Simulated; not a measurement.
Monolayer C (P4/mmm in the vacuum cell, 4 atoms; C with 3 neighbours) is relaxed with plane-wave PAW PBE. What in-plane lattice and thickness result?

a = 3.445 Å; 0.00 Å between the outermost nuclei.

Electronic character: metallic. Work function: 4.75 eV.

The layer was typed in or built on a layer type; whether it exists free-standing was not checked. It is flat by the symmetry kept. The PBE relaxation kept the symmetry of its start; its stability against distortions is not shown here.

Potentials: the later of the program's two PAW sets.
